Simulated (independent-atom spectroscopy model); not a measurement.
# X-ray reflectivity of IrO₂ / TaN / Si

Calculated: specular X-ray reflectivity by Parratt recursion with Névot-Croce roughness and Henke factors; no beam divergence or background; θ is the grazing angle of incidence, not 2θ. Photon energy 8047.8 eV; layers from the top.

```tsv
layer	density (g/cm³)	thickness (nm)	roughness of its top (nm)
IrO₂	10.15	4.01	0.51
TaN	13.78	1.99	0.66
Si	2.33	substrate	0.66
```

(θ (°), log₁₀ R): (0.100, -0.02), (0.150, -0.03), (0.200, -0.04), (0.250, -0.10), (0.300, -0.17), (0.350, -0.26), (0.400, -0.37), (0.450, -0.52), (0.500, -0.70), (0.550, -0.91), (0.600, -1.18), (0.650, -1.50), (0.700, -1.91), (0.750, -2.48), (0.800, -3.51), (0.850, -3.64), (0.900, -2.91), (0.950, -2.63), (1.000, -2.52), (1.050, -2.49), (1.100, -2.51), (1.150, -2.58), (1.200, -2.69), (1.250, -2.83), (1.300, -3.02), (1.350, -3.25), (1.400, -3.55), (1.450, -3.95), (1.500, -4.52), (1.550, -5.38), (1.600, -4.99), (1.650, -4.54), (1.700, -4.32), (1.750, -4.23), (1.800, -4.20), (1.850, -4.23), (1.900, -4.31), (1.950, -4.42), (2.000, -4.57), (2.050, -4.75)

The reflectivity stays below one half from 0.4° on. Away from its ends the grid shows 2 minima deeper than 0.02 in log₁₀ R, and log₁₀ R is -4.8 at 2.05°.
